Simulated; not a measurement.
Monolayer Y (flat triangular-type, P6/mmm in the vacuum cell, 1 atoms) under equal strain ε along x and y, atoms relaxed, plane-wave PAW r²SCAN+D4. Strained cells keep size and symmetry, so buckling is not allowed; words on stability below refer to the unstrained layer.

```csv
ε (%),tension xx (N/m)
-4,-1.95
-2,-0.91
0,0.00
2,?
4,1.44
```

Q: Fit the shown tensions and predict the withheld one.

A: A parabola gives σ = 0.00 + 42.4ε + (-160)ε² N/m, whose slope estimates C11 + C12. At ε = 0.02 that is 0.78 N/m. The run itself gave 0.77 N/m.

The layer was typed in or built on a layer type; whether it exists free-standing was not checked. It is flat by the symmetry kept. The r²SCAN+D4 relaxation kept the symmetry of its start; its stability against distortions is not shown here. The final state is ferromagnetic, chosen from 2 collinear starts compared on coarse meshes (ties went to the first, and starts can fall back to one state), not a proven ground state. Other orbital occupations within this spin state were not tried. The pairwise dispersion correction was not fitted to metals.

Potentials: the later of the program's two PAW sets.
